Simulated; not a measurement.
ZrTa:
```cif
data_Ta2Zr2
_chemical_formula_sum 'Ta2 Zr2'
_space_group_name_H-M_alt 'Pmma'
_space_group_IT_number 51
_space_group_name_Hall '-P 2a 2a'
_cell_length_a 4.64804
_cell_length_b 3.49961
_cell_length_c 4.89364
_cell_angle_alpha 90.000
_cell_angle_beta 90.000
_cell_angle_gamma 90.000
loop_
_space_group_symop_operation_xyz
  'x, y, z'
  '-x, -y, -z'
  '-x+1/2, -y, z'
  'x+1/2, y, -z'
  'x+1/2, -y, -z'
  '-x+1/2, y, z'
  '-x, y, -z'
  'x, -y, z'
loop_
_atom_site_label
_atom_site_type_symbol
_atom_site_symmetry_multiplicity
_atom_site_Wyckoff_symbol
_atom_site_fract_x
_atom_site_fract_y
_atom_site_fract_z
_atom_site_occupancy
Ta1 Ta 2 e 0.75000 0.00000 0.19386 1
Zr1 Zr 2 f 0.25000 0.50000 0.27638 1
```

Relaxed with PBEsol.

Q: Decompose the optical modes at the zone centre into irreducible representations, and say which are infrared and Raman allowed.

A: Point group mmm: Γ_opt = 2Ag + B1u + 2B2g + B2u + 2B3g + B3u. Infrared: B1u, B2u, B3u. Raman: Ag, B2g, B3g.

Q: Assign frequencies (DFPT, PBEsol in a plane-wave PAW code).

A: B2g 66, Ag 95, B3g 122, B3g 137, B1u 169, B2g 170, Ag 178, B2u 184, B3u 187 cm⁻¹.

Subscripts of B labels follow the axes of the standard setting.

The start of the workflow was typed in or built on a structure type; neither database checked (COD, Materials Project) lists it. Whether it is the stable phase at ambient conditions was not checked. The PBEsol relaxation kept the symmetry of its start; its stability against distortions is not shown here. The run is not spin-polarised. Its formation energy is positive at this level, so the cell may be metastable or incomplete. As this level gives no gap, phonon frequencies hold no LO–TO term and depend on the k-mesh and smearing (Fermi–Dirac, 0.1 eV here). Scalar-relativistic: spin–orbit coupling is off unless named, which matters more the heavier the elements.

Potentials: the earlier of the program's two PAW sets. The files were generated under PBE; for other functionals the program regenerates the frozen cores, and for LDA and PBEsol the local potential too.
